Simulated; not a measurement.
# antiAuCu3-structured Pa3Ir

Method: PBE+U (U_eff = 3 eV on Pa 5f), scalar-relativistic; collinear spin; PAW, 420 eV, Γ-centred 6×6×6 mesh, 0.05 eV Gaussian smearing. The datasets are the program's generated set soft_2.

```xyz
4
Lattice="4.6853 0.0000 0.0000 0.0000 4.6853 0.0000 0.0000 0.0000 4.6853" Properties=species:S:1:pos:R:3 pbc="T T T"
Pa    0.0000    2.3427    2.3427
Pa    2.3427    2.3427    0.0000
Pa    2.3427    0.0000    2.3427
Ir    0.0000    0.0000    0.0000
```

This is a trial structure made by placing the elements on a prototype's sites, so it needn't be the stable form.

Magnetic state: ferromagnetic, site spin moments Pa 1.11 μB.

Path: Γ–X–M–Γ–R–X | R–M, with Γ = (0.000, 0.000, 0.000), X = (0.000, 0.500, 0.000), M = (0.500, 0.500, 0.000), R = (0.500, 0.500, 0.500) in reciprocal vectors of the calculation's cell.

Question: Is it a metal or an insulator, and if it has a gap, where are the band edges on this path?

Answer: A metal: bands cross the Fermi level.

Levels between -5 and 3 eV from the Fermi level at the path's named points:
```tsv
point	spin	below E_F (eV)	above E_F (eV)
Γ	up	-4.55 -3.98 -3.98 -3.52 -3.52 -3.52 -1.03 -1.03 -1.03 -0.58 -0.58 -0.58	0.73 1.08 1.08 1.22 1.22 1.22 1.52 1.52 1.52 2.11 2.11 2.11 2.32 2.32 2.32 2.53 2.53 2.53 2.70 2.70
Γ	down	-4.35 -3.74 -3.74 -3.32 -3.32 -3.32 -0.14 -0.14 -0.14	1.04 1.41 1.41 1.68 1.68 1.68 1.97 1.97 1.97 2.34 2.34 2.34 2.55 2.55 2.55 2.89 2.89 2.89
X	up	-3.79 -3.40 -2.83 -2.56 -2.42 -1.98 -1.92 -1.92 -1.80 -1.53 -1.28 -1.28 -0.67 -0.67	0.28 0.91 1.15 1.15 1.43 1.53 1.57 1.57 1.85 1.85 1.95 2.33 2.33 2.44 2.49 2.49 2.49 2.70
X	down	-3.68 -3.04 -2.78 -2.44 -2.19 -1.79 -1.79 -1.74 -1.39 -0.44 -0.44	0.63 1.38 1.58 1.58 1.65 1.65 1.81 1.86 1.95 2.32 2.32 2.34 2.41 2.41 2.83 2.83 2.84 2.85
M	up	-3.32 -2.73 -2.03 -1.91 -1.91 -1.76 -1.76 -1.73 -1.65 -1.55 -1.50 -0.84 -0.78 -0.78 -0.12	0.24 0.56 0.56 1.26 1.26 1.29 1.94 2.01 2.01 2.13 2.21 2.29 2.44 2.44 2.51 2.58 2.58 2.58 2.89
M	down	-3.25 -2.53 -1.97 -1.83 -1.83 -1.54 -1.53 -1.29 -1.29 -0.47 -0.47 -0.10	0.74 1.01 1.01 1.66 1.75 1.75 1.97 2.09 2.35 2.39 2.42 2.42 2.70 2.74 2.88 2.90 2.90 2.92 2.92 2.96
R	up	-3.74 -3.74 -3.74 -1.80 -1.80 -1.48 -1.48 -0.90 -0.90 -0.90	0.13 0.34 0.67 0.67 0.67 0.78 0.78 0.78 1.25 1.25 1.25 2.11 2.11 2.11 2.32 2.32 2.32 2.49 2.49 2.88 2.88 2.88
R	down	-3.45 -3.45 -3.45 -1.80 -1.80 -0.65 -0.65 -0.65	0.84 1.15 1.15 1.15 1.42 1.42 1.42 1.69 1.69 1.69 2.35 2.35 2.42 2.42 2.42 2.81 2.81 2.81
```

Open d and f shells can converge to several self-consistent states; this is the one that the run reached. No spin–orbit coupling, a notable omission for heavy elements. Site moments are of spin, integrated over atomic spheres. A displaced or strained copy of the relaxed cell lay 0.6 meV/atom lower, so on this mesh the structure isn't a minimum; in a metal a finer mesh can change so small a difference. Outside insulating oxides and halides a U of this size tends to overlocalise the f electrons and swell the cell by several per cent or more; the magnetism that it makes in a metal isn't a prediction either. The moments were started parallel, and the real magnetic order may be another.

Cost: of two timed runs behind this (inputs of 4 atoms), the shorter took 75 s of wall time and the longer 82 s, on 2 threads (processor not recorded). For example: PBE+U single point, 75 s. The program was a development build.
